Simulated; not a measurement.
Ti (P6/mmm), relaxed with LDA (plane waves, PAW): a = b = 4.4510 Å, c = 2.7704 Å, α = β = 90.00°, γ = 120.00°.

Q: The same phase is relaxed and computed with PBEsol in the same code. What is the cell now?

A: a = b = 4.5142 Å, c = 2.7990 Å, α = β = 90.00°, γ = 120.00°.

Not the usual ambient phase: Ti, P6/mmm (Ti on 1a, Ti on 2d). All cells were relaxed under the symmetry of their starts (and spin orders); stability against distortions was not tested throughout. Named crystals with no word on spin ran without spin polarisation.

Potentials: the earlier of the program's two PAW sets. The files were generated under PBE; for other functionals the program regenerates the frozen cores, and for LDA and PBEsol the local potential too.

The program is a plane-wave DFT code.
